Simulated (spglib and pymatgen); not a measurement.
Space group P-3m1 (No. 164); a = b = 3.7285 Å, c = 5.8941 Å, α = β = 90.00°, γ = 120.00°

```json
[
 {"atom": "Gd", "site": "2d", "symmetry": "3m.", "x": "0.3333", "y": "0.6667", "z": "0.2479"},
 {"atom": "O", "site": "1a", "symmetry": "-3m.", "x": "0.0000", "y": "0.0000", "z": "0.0000"},
 {"atom": "O", "site": "2d", "symmetry": "3m.", "x": "0.6667", "y": "0.3333", "z": "0.3543"}
]
```

Task: Do the factor-group analysis of the Γ-point phonons.

Result: Point group -3m, 5 atoms in the primitive cell, 15 modes. Γ = 2A1g + 2Eg + 3A2u + 3Eu. Acoustic: A2u + Eu. IR active: 2A2u + 2Eu. Raman active: 2A1g + 2Eg. Silent: none. (Labels as in phonopy's character tables, standard setting.)

Coordinates from mp-20470 of the Materials Project (computed, not measured). Analysis: spglib and pymatgen, 0.01 Å.
